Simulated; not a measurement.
# How far is this GePd2 from the hull?

Level of theory: DFT PBE, scalar-relativistic, plane waves, PAW. All cells share a 420 eV cutoff and Γ-centred k meshes spaced at most about 0.3 Å⁻¹ (about 0.25 or finer for metals, 2π included). No spin polarisation.

Energies over the elements count from the elements' standard structures at the same level, with no fitted energy shifts.

Temperature and zero-point effects are left out.

The competitors are the elements and 5 reference phases of this chemical system (from databases or known types: Ge8Pd21, GePd, GePd2, GePd3, GePd5), relaxed at the same level; other known phases may be missing.

The candidate was reached from: FeSi2 type (P4/mmm).

```yaml
crystal:
  lattice:
    - [3.02794, 0.00000, 0.00000]
    - [0.00000, 3.02794, 0.00000]
    - [0.00000, 0.00000, 5.57870]
  atoms:
    - { symbol: Ge, position: [0.00000, 0.00000, 0.00000] }
    - { symbol: Pd, position: [0.50000, 0.50000, 0.26071] }
    - { symbol: Pd, position: [0.50000, 0.50000, 0.73929] }
```

Task: Where does it stand against these competitors?

Result: Not the lowest form: another structure of the same formula lies lower. Its formation energy is -0.191 eV/atom. The lowest competing phase at this composition is this:

| phase | space group | source | share of atoms | ΔE_f (eV/atom) |
| --- | --- | --- | --- | --- |
| GePd2 | P-62m (No. 189) | Materials Project | 1.0000 | -0.534 |

The candidate lies 0.34 eV/atom above this phase. The candidate matches no cell in the subsets of the Crystallography Open Database and the Materials Project at hand. The margin is far too high for a likely synthesis.
